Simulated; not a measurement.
IrW (L1₀ or tetragonal B2, space group No. 123) at seven volumes, PBEsol in a plane-wave PAW code, shape and atoms relaxed at each. One row is withheld.

| V (Å³/atom) | P (GPa) |
|---|---|
| 13.391 | ? |
| 13.832 | 25.90 |
| 14.274 | 11.87 |
| 14.715 | 0.00 |
| 15.157 | -10.05 |
| 15.598 | -18.54 |
| 16.040 | -25.70 |

Task: Fit the shown pressures and predict the withheld one.

Result: P = (3/2)B₀(x^(7/2) − x^(5/2))[1 + (3/4)(B′ − 4)(x − 1)] with x = (V₀/V)^(2/3). Least squares on the six rows gives V₀ = 14.715 Å³/atom, B₀ = 363 GPa, B′ = 4.59. At V = 13.391, x = 1.0649 and P = 42.52 GPa. The run itself gave 42.49 GPa.

Space group P4/mmm (L1₀ or tetragonal B2). The start of the workflow was typed in or built on a structure type; neither database checked (COD, Materials Project) lists it. COD files the formula under space group No. 51, so this cell is another polymorph or a model. Whether it is the stable phase at ambient conditions was not checked. The cell was relaxed with PBEsol under the symmetry of its start; of distortions, only those at the zone centre were tested. No spin polarisation was allowed. Spin–orbit coupling is left out wherever it is not named.

Potentials: the earlier of the program's two PAW sets. The files were generated under PBE; for other functionals the program regenerates the frozen cores, and for LDA and PBEsol the local potential too.
